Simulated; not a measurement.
## Pa: levels along high-symmetry lines

```xyz
1
Lattice="-1.9648 1.9648 1.5841 1.9648 -1.9648 1.5841 1.9648 1.9648 -1.5841" Properties=species:S:1:pos:R:3 pbc="T T T"
Pa    0.0000    0.0000    0.0000
```

Structure from Materials Project entry mp-62 (possibly hypothetical), not relaxed further.

Semilocal functionals without a Hubbard term describe localised f shells poorly; where the shell is localised, the real material differs.

No spin–orbit coupling, which matters for the heavy atoms here.

All numbers below come from DFT, LDA, all-electron LAPW, scalar-relativistic.

The runs use a Γ-centred 13×13×13 k mesh, Fermi–Dirac smearing of 0.05 eV, basis error target 1 meV/atom, no spin polarisation.

Points in fractions of the reciprocal vectors of this cell: Γ (0, 0, 0), X (0, 0, 0.5), M (-0.5, 0.5, 0.5), Z (0.412, 0.412, -0.412), Z0 (-0.412, 0.588, 0.412), P (0.25, 0.25, 0.25). The path runs Γ–X–M–Γ–Z–Z0–M–X–P. Energies are in eV from the Fermi level; (×n) counts levels within 4 meV of each other, which need not be degenerate by symmetry.

Problem. Is there a gap?

Solution. none: with an odd electron count and no spin polarisation the bands can't all be full, a metal in this set-up.

Problem. List the levels between -5 and 2.5 eV at the symmetry points.

Solution. 
Γ: -4.57, -0.37 (×2), -0.31, 0.69, 1.87 (×2)
X: -2.99, -0.52, 0.20, 1.20, 1.55, 1.89, 1.96, 2.35
M: -4.09, -3.30, 0.55, 1.16 (×2), 1.49, 2.29 (×2), 2.47
Z: -3.77, -1.70, 0.43, 1.03 (×2), 1.31, 2.31 (×2)
Z0: -3.77, -1.70, 0.43, 1.03 (×2), 1.31, 2.31 (×2)
P: 0.02 (×2), 0.55, 0.65, 1.39 (×2), 1.42

Run time: the run behind this needed 32 s (wall time) on one thread (processor not recorded). The program was a development build.
